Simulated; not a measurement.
The relaxed structure here is a generated cell of Mo: the first start was made by placing the elements on the sites of a structure type, and the end was not matched to a known phase here, so it may be hypothetical. Known forms of Mo include space group No. 229.

One stationary structure of Mo. Calculation: PBEsol (plane waves to 420 eV, PAW, scalar-relativistic).

```xyz
4
Lattice="4.2135 0.0000 0.0000 -2.1068 3.6490 0.0000 0.0000 0.0000 4.8678" Properties=species:S:1:pos:R:3 pbc="T T T"
Mo     0.0000     0.0000     1.2170
Mo     0.0000     0.0000     3.6509
Mo     0.0000     2.4327     1.2170
Mo     2.1068     1.2163     3.6509
```

Find the space group and the Wyckoff positions (tolerance 0.01 Å).

Space group P6₃/mmc (No. 194); a = b = 4.214 Å, c = 4.868 Å, α = β = 90.00°, γ = 120.00°

| atom | site | symmetry | x | y | z |
|---|---|---|---|---|---|
| Mo | 2b | -6m2 | 0.0000 | 0.0000 | 0.2500 |
| Mo | 2c | -6m2 | 0.3333 | 0.6667 | 0.2500 |

Give the shortest distances between elements (the closest pairs, up to four, under 3.6 Å).

Mo–Mo 2.43 Å.

- Volume per atom: 18.71 Å³
- Density: 8.51 g/cm³
- Band gap: zero (metallic)
- Density of states at the Fermi level: about 0.78 states/eV/atom (0.05 eV Fermi–Dirac broadening, 13×13×10 k-mesh)

No spin polarisation in the result.

The run could not lower the symmetry of its start; a shaken copy of this end point relaxes with PBEsol to Im-3m (No. 229), 1.35 eV/atom lower.
